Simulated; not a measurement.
The relaxed structure here is a generated cell of GaAs: the first start was made by placing the elements on the sites of a structure type, and the end was not matched to a known phase here, so it may be hypothetical. Known forms of GaAs include space group No. 216.

The end point of a relaxation of GaAs. The numbers are results of r2SCAN (plane waves to 500 eV, PAW, scalar-relativistic), not measurements.

```xyz
2
Lattice="3.3386 0.0000 0.0000 0.0000 3.3386 0.0000 0.0000 0.0000 3.3386" Properties=species:S:1:pos:R:3 pbc="T T T"
Ga     0.0000     0.0000     0.0000
As     1.6693     1.6693     1.6693
```

Problem. Find the space group and the Wyckoff positions (tolerance 0.01 Å).

Solution. Space group Pm-3m (No. 221); a = b = c = 3.3386 Å, α = β = γ = 90.00°

```csv
atom,site,symmetry,x,y,z
Ga,1a,m-3m,0.0000,0.0000,0.0000
As,1b,m-3m,0.5000,0.5000,0.5000
```

This is the CsCl type.

Problem. Give the shortest distances between elements (the closest pairs, up to four, under 3.6 Å).

Solution. As–Ga 2.89 Å; Ga–Ga 3.34 Å; As–As 3.34 Å.

- Volume per atom = 18.61 Å³
- Band gap = no gap (metallic)
- Density of states at the Fermi level = about 0.64 states/eV/atom (0.05 eV Fermi–Dirac broadening, 14×14×14 k-mesh)

No spin polarisation in the result.

The run could not lose the symmetry of its start: the end is stationary, and may be a saddle point rather than a minimum.

All atoms sit on sites fixed by symmetry, so only the cell could relax.
